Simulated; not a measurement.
## Strain response of NbH$_{2}$

The calculation used DFT PBE, scalar-relativistic, plane waves, PAW. Run with 420 eV cutoff, 12×12×8 k-mesh, Gaussian smearing of 0.10 eV, no spin polarisation.

Starting point, cell and atoms relaxed:

```xyz
6
Lattice="2.2799 2.2799 0.0000 -2.2799 2.2799 0.0000 0.0000 0.0000 4.5599" Properties=species:S:1:pos:R:3 pbc="T T T"
Nb    0.0000    0.0000    0.0000
Nb    0.0000    2.2799    2.2799
H    -1.1400    1.1400    3.4199
H     1.1400    1.1400    3.4199
H     1.1400    1.1400    1.1400
H    -1.1400    1.1400    1.1400
```

Deformation: c alone is stretched, the rest of the cell is held and the atoms relax, all within the symmetry that the strain leaves. Energies are extrapolated to zero smearing.

```tsv
strain (%)	ΔE (meV/atom)	a (Å)	b (Å)	c (Å)
-4.5	14.4	3.224	3.224	4.355
-3.0	6.3	3.224	3.224	4.423
-1.5	1.6	3.224	3.224	4.491
+0.0	0.0	3.224	3.224	4.560
+1.5	1.5	3.224	3.224	4.628
+3.0	5.9	3.224	3.224	4.697
+4.5	13.0	3.224	3.224	4.765
```

Q: What stiffness (1/V) d²E/dε² at zero strain does a cubic fit over all points give?

A: A cubic fit gives (1/V) d²E/dε² = 275 GPa at zero strain (the elastic constant along c at held a and b).

Timing: 7 of the runs behind this (PBE single point; inputs of 6 atoms) took 11 s of wall time each, on one thread (processor not recorded). Launch command: `dft run input.yaml --threads 1 --pin off --max-ram 1331MiB --backend cpu --events-out ev --progress --plain --runs-dir out`. The program was a development build.
